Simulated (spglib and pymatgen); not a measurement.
```cif
data_Pd3Sn
_chemical_formula_sum 'Sn1 Pd3'
_space_group_name_H-M_alt 'Pm-3m'
_space_group_IT_number 221
_space_group_name_Hall '-P 4 2 3'
_cell_length_a 4.00703
_cell_length_b 4.00703
_cell_length_c 4.00703
_cell_angle_alpha 90.000
_cell_angle_beta 90.000
_cell_angle_gamma 90.000
loop_
_atom_site_label
_atom_site_type_symbol
_atom_site_symmetry_multiplicity
_atom_site_Wyckoff_symbol
_atom_site_fract_x
_atom_site_fract_y
_atom_site_fract_z
_atom_site_occupancy
Sn1 Sn 1 a 0.00000 0.00000 0.00000 1
Pd1 Pd 3 c 0.00000 0.50000 0.50000 1
```

### Question
Decompose the zone-centre vibrations into irreducible representations and say which are IR or Raman active.

### Answer
Point group m-3m, 4 atoms in the primitive cell, 12 modes. Γ = 3T1u + T2u. Acoustic: T1u. IR active: 2T1u. Raman active: none. Silent: T2u. (Labels as in phonopy's character tables, standard setting.)

Coordinates from mp-718 of the Materials Project (computed, not measured). Worked out with spglib and pymatgen to 0.01 Å.
